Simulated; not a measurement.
Molecular dynamics on a 1×1×1 supercell (2 atoms) of CsI (zincblende), relaxed with r2SCAN. Forces come from PBEsol in a PAW code: Langevin thermostat and barostat (NPT), 2200 K, steps of 1 fs. Computed, non-magnetic; the trajectory is short and the cell small, so nothing here is a converged average. The structure comes from a prototype and may be hypothetical.

```yaml
crystal:
  lattice:
    - [0.0, 4.3710249141, 4.3710249141]
    - [4.3710249141, 0.0, 4.3710249141]
    - [4.3710249141, 4.3710249141, 0.0]
  atoms:
    - { symbol: Cs, position: [0.0, 0.0, 0.0] }
    - { symbol: I, position: [0.25, 0.25, 0.25] }
kpoints:
  mp_grid: { grid: [4, 4, 4] }
hamiltonian:
  xc: pbesol
scf:
  occupations: { method: fermi_dirac, width: 0.19 }
md:
  ensemble: npt_langevin
  temperature: 2200
  timestep: 1.0
  n_steps: 20
  initial_velocities: maxwell_boltzmann
  seed: 6195
```

Run as `dft run input.yaml --threads 4 --pin off --max-ram 3686MiB --backend cpu --events-out ev --progress --plain --runs-dir out`. It took 81 s on 4 threads of AMD EPYC (Zen 3), on a shared host; peak host memory 0.59 GiB.

| step | t (fs) | T (K) | free energy F from step 0 (meV/atom) | kinetic energy (meV/atom) | pressure (GPa) | volume (Å³/atom) | largest force (eV/Å) |
| --- | --- | --- | --- | --- | --- | --- | --- |
| 0 | 0 | 1100 | 0.0 | 142.2 | -0.16 | 83.51 | 0.00 |
| 1 | 1 | 1175 | 0.0 | 151.9 | -0.15 | 83.51 | 0.01 |
| 2 | 2 | 1180 | 0.1 | 152.5 | -0.15 | 83.54 | 0.01 |
| 3 | 3 | 986 | 0.3 | 127.4 | -0.19 | 83.60 | 0.02 |
| 4 | 4 | 1191 | 0.7 | 153.9 | -0.16 | 83.71 | 0.03 |
| 5 | 5 | 910 | 1.1 | 117.6 | -0.21 | 83.84 | 0.03 |
| 6 | 6 | 1271 | 1.5 | 164.2 | -0.16 | 83.94 | 0.04 |
| 7 | 7 | 1139 | 1.8 | 147.3 | -0.18 | 84.01 | 0.05 |
| 8 | 8 | 1227 | 2.2 | 158.6 | -0.17 | 84.10 | 0.05 |
| 9 | 9 | 1273 | 2.7 | 164.5 | -0.16 | 84.21 | 0.06 |
| 10 | 10 | 1457 | 3.3 | 188.3 | -0.14 | 84.33 | 0.06 |
| 11 | 11 | 1687 | 3.9 | 218.0 | -0.11 | 84.47 | 0.07 |
| 12 | 12 | 1815 | 4.7 | 234.6 | -0.09 | 84.63 | 0.08 |
| 13 | 13 | 1909 | 5.4 | 246.7 | -0.08 | 84.78 | 0.08 |
| 14 | 14 | 2123 | 6.2 | 274.4 | -0.05 | 84.92 | 0.09 |
| 15 | 15 | 2432 | 7.3 | 314.4 | -0.01 | 85.11 | 0.10 |
| 16 | 16 | 2761 | 8.5 | 356.9 | 0.04 | 85.33 | 0.11 |
| 17 | 17 | 2807 | 9.6 | 362.8 | 0.05 | 85.49 | 0.11 |
| 18 | 18 | 3025 | 10.8 | 391.0 | 0.08 | 85.64 | 0.12 |
| 19 | 19 | 3122 | 11.9 | 403.6 | 0.10 | 85.77 | 0.13 |
| 20 | 20 | 3294 | 13.2 | 425.7 | 0.13 | 85.87 | 0.14 |

The temperature starts at 1100 K, is lowest at step 5 (910 K, 5 fs) and ends at 3294 K. The first value is 1/2 of the setting, since velocities are drawn without the motion of the centre of mass and T is counted over all atoms.

Positions (Å) and forces (eV/Å) at step 20:
```
cell (Å): 0.000 4.412 4.412; 4.412 0.000 4.412; 4.412 4.412 0.000
Cs  -0.120  -0.004   0.017     0.132   0.048  -0.026
I    2.282   2.267   2.220    -0.132  -0.048   0.026
```
